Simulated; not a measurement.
FeS$_{2}$ in space group Pnnm (No. 58; Fe on 2a, S on 4g) at seven volumes, r²SCAN in a plane-wave PAW code, shape and atoms relaxed at each. One row is withheld.

```csv
V (Å³/atom),P (GPa)
12.264,?
12.668,11.07
13.073,5.07
13.477,0.00
13.881,-4.28
14.286,-7.88
14.690,-10.91
```

Task: Fit the shown pressures and predict the withheld one.

Result: P = (3/2)B₀(x^(7/2) − x^(5/2))[1 + (3/4)(B′ − 4)(x − 1)] with x = (V₀/V)^(2/3). Least squares on the six rows gives V₀ = 13.477 Å³/atom, B₀ = 155 GPa, B′ = 4.67. At V = 12.264, x = 1.0649 and P = 18.23 GPa. The run itself gave 18.21 GPa.

The r²SCAN relaxation kept the symmetry of its start; of distortions, only those at the zone centre were tested. The workflow began spin-polarised and lost its moments.

Potentials: the later of the program's two PAW sets.
